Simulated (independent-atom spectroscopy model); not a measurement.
# X-ray reflectivity of Pt / InP / SiC / Al₂O₃

Calculated: specular X-ray reflectivity by Parratt recursion with Névot-Croce roughness and Henke factors; no beam divergence or background; θ is the grazing angle of incidence, not 2θ. Photon energy 10000 eV; layers from the top.

| layer | density (g/cm³) | thickness (nm) | roughness of its top (nm) |
| --- | --- | --- | --- |
| Pt | 20.46 | 16.5 | 0.52 |
| InP | 4.33 | 2.76 | 0.56 |
| SiC | 3.15 | 3.36 | 0.71 |
| Al₂O₃ | 3.95 | substrate | 0.81 |

```
θ (°)  log₁₀ R
 0.08    -0.01
 0.11    -0.02
 0.14    -0.02
 0.17    -0.03
  0.2    -0.03
 0.23    -0.04
 0.26    -0.04
 0.29    -0.05
 0.32    -0.06
 0.35    -0.08
 0.38    -0.10
 0.41    -0.13
 0.44    -0.21
 0.47    -0.45
  0.5    -1.11
 0.53    -0.93
 0.56    -0.96
 0.59    -1.33
 0.62    -2.02
 0.65    -1.81
 0.68    -1.54
 0.71    -1.57
 0.74    -1.83
 0.77    -2.41
  0.8    -2.79
 0.83    -2.27
 0.86    -2.07
 0.89    -2.11
 0.92    -2.38
 0.95    -2.95
 0.98    -3.45
 1.01    -2.87
 1.04    -2.61
 1.07    -2.59
  1.1    -2.76
 1.13    -3.16
 1.16    -3.86
 1.19    -3.67
 1.22    -3.23
 1.25    -3.07
 1.28    -3.11
 1.31    -3.35
 1.34    -3.84
 1.37    -4.52
  1.4    -3.98
 1.43    -3.63
 1.46    -3.54
 1.49    -3.63
 1.52    -3.92
 1.55    -4.49
```

The reflectivity stays below one half from 0.47° on. Away from its ends the grid shows 6 minima deeper than 0.02 in log₁₀ R, and log₁₀ R is -4.5 at 1.55°.
